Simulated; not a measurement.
Cs₂PtC₂ in space group P-3m1 (No. 164; C on 2c, Cs on 2d, Pt on 1a) at seven volumes, PBE (plane waves, PAW), shape and atoms relaxed at each. One row is withheld.

| V (Å³/atom) | P (GPa) |
|---|---|
| 27.377 | ? |
| 28.280 | 1.66 |
| 29.182 | 0.76 |
| 30.085 | 0.00 |
| 30.987 | -0.63 |
| 31.890 | -1.16 |
| 32.793 | -1.61 |

Q: Fit the shown pressures and predict the withheld one.

A: P = (3/2)B₀(x^(7/2) − x^(5/2))[1 + (3/4)(B′ − 4)(x − 1)] with x = (V₀/V)^(2/3). Least squares on the six rows gives V₀ = 30.089 Å³/atom, B₀ = 23.0 GPa, B′ = 4.86. At V = 27.377, x = 1.0650 and P = 2.73 GPa. The run itself gave 2.74 GPa.

The workflow started from an entry of the Crystallography Open Database (COD). Whether it is the stable phase at ambient conditions was not checked. The PBE relaxation kept the symmetry of its start; its stability against distortions is not shown here. No spin polarisation was allowed. Spin–orbit coupling is left out wherever it is not named.

Potentials: the later of the program's two PAW sets.
